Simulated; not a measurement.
Data:

MnCl2:
```xyz
3
Lattice="1.8389 1.0617 5.8658 -1.8389 1.0617 5.8658 0.0000 -2.1234 5.8658" Properties=species:S:1:pos:R:3 pbc="T T T"
Mn     0.0000     0.0000     0.0000
Cl     0.0000     0.0000    13.1162
Cl     0.0000     0.0000     4.4812
```
The run is spin-polarised, in the one order tried: ferromagnetic.

This is the r²SCAN+D4-relaxed structure.

Q: All from the unnamed program at the r²SCAN+D4 level (PAW), unless another level is named. Predict the Bader charges.

A: Mn +1.43, Cl -0.71 e.

Space group R-3m. The first step of the workflow began from a Materials Project structure, measured or hypothetical; the Crystallography Open Database files this formula in space group No. 166, but the cells were not matched. Its standing as an ambient phase is unchecked. The cell was relaxed with r²SCAN+D4 under the symmetry of its start; its stability against distortions is not shown here. Spin order of the final state: ferromagnetic, the only order run, not a proven ground state. The cell computed holds one magnetic atom, so no antiferromagnetic order was within reach. Other orbital occupations within this spin state were not tried. No Hubbard U is applied.

Potentials: the later of the program's two PAW sets.
